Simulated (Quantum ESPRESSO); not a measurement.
**Quadrupole interaction in Be3N2 (changed cell)**

```yaml
crystal:
  lattice:
    - [2.87010, 0.00000, 0.00000]
    - [-1.43505, 2.48558, 0.00000]
    - [0.00000, 0.00000, 9.55190]
  atoms:
    - { symbol: Be, position: [0.33333, 0.66667, 0.07795] }
    - { symbol: Be, position: [0.66667, 0.33333, 0.92205] }
    - { symbol: Be, position: [0.66667, 0.33333, 0.57795] }
    - { symbol: Be, position: [0.33333, 0.66667, 0.42205] }
    - { symbol: Be, position: [0.00000, 0.00000, 0.25000] }
    - { symbol: Be, position: [0.00000, 0.00000, 0.75000] }
    - { symbol: N, position: [0.00000, 0.00000, 0.00000] }
    - { symbol: N, position: [0.00000, 0.00000, 0.50000] }
    - { symbol: N, position: [0.33333, 0.66667, 0.25000] }
    - { symbol: N, position: [0.66667, 0.33333, 0.75000] }
```
The cell was made here from a computed Materials Project entry: strained by -2 % along the unique axis and by +1 % across it, atoms relaxed (PBE without dispersion, pw.x of a modified build of Quantum ESPRESSO, symmetry kept). The parent is Be3N2 in P6₃/mmc; whether this form has been observed was not checked. Stability against distortions was not tested.

Computed: field gradients by PBE PAW (JTH datasets; density from pw.x of Quantum ESPRESSO, gradients reconstructed from it by a script), 25 Ha, k-mesh 9×9×3 through Γ.

| site | site symmetry | Vzz (a.u.) | η_Q | ∣C_Q∣ (MHz) |
|---|---|---|---|---|
| Be1 (atoms 1, 2, 3, 4) | 3m | -0.048 | 0.00 | 0.60 (⁹Be) |
| Be2 (atoms 5, 6) | -6m2 | 0.155 | 0.00 | 1.92 (⁹Be) |
| N1 (atoms 7, 8) | -3m | -0.163 | 0.00 | 0.78 (¹⁴N) |
| N2 (atoms 9, 10) | -6m2 | 0.175 | 0.00 | 0.84 (¹⁴N) |

Quadrupole moments taken as inputs (sizes, barn, from the tables of PySCF and pymatgen): ⁹Be 0.0529, ¹⁴N 0.0204.

Principal values are ordered |Vxx| ≤ |Vyy| ≤ |Vzz|, η = (Vxx − Vyy)/Vzz, and C_Q = eQVzz/h is given by its size. Cores are frozen. Against all-electron runs on small test molecules, this scheme's |Vzz| missed by under 1 % on N. Be had no test against all-electron runs.
